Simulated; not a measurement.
Total density of states per atom from plane-wave PAW PBEsol, in 0.25 eV bins, energy from the Fermi level:

```csv
E (eV),states/eV/atom
-5.20,0.00
-4.95,0.02
-4.70,0.04
-4.45,0.06
-4.20,0.07
-3.95,0.10
-3.70,0.14
-3.45,0.17
-3.20,0.20
-2.95,0.24
-2.70,0.29
-2.45,0.37
-2.20,0.48
-1.95,1.17
-1.70,0.91
-1.45,0.74
-1.20,1.67
-0.95,1.89
-0.70,2.92
-0.45,2.35
-0.20,1.64
0.05,1.68
0.30,1.72
0.55,1.45
0.80,1.15
1.05,2.07
1.30,3.55
1.55,1.97
1.80,2.14
2.05,0.69
2.30,1.21
2.55,1.94
2.80,1.50
3.05,2.59
3.30,1.12
3.55,0.82
3.80,1.06
4.05,1.23
4.30,1.16
4.55,2.03
4.80,0.93
```

Problem. Which compound is it?
(A) Ti3AlC, anti-perovskite
(B) Ti, diamond
(C) B, diamond
(D) Ti2AlN, P6_3/mmc (Ti on 4f, Al on 2d, N on 2a)

Solution. B, Ti, diamond. Within 0.5 eV of the Fermi level: Ti 3d 85 %, Ti 4s 9 %. Projections are on Löwdin-orthogonalised atomic valence shells; empty p or d shells of many metals are not among them.

Space group Fd-3m (diamond). The start of the workflow was typed in or built on a structure type; neither database checked (COD, Materials Project) lists it. It is not the phase usual at ambient conditions (space group No. 194). The cell was relaxed with PBEsol under the symmetry of its start. At this level the phase is mechanically unstable. The final state is ferromagnetic, chosen from 4 collinear starts compared on coarse meshes (ties went to the first, and starts can fall back to one state), not a proven ground state.

Potentials: the earlier of the program's two PAW sets. The files were generated under PBE; for other functionals the program regenerates the frozen cores, and for LDA and PBEsol the local potential too.
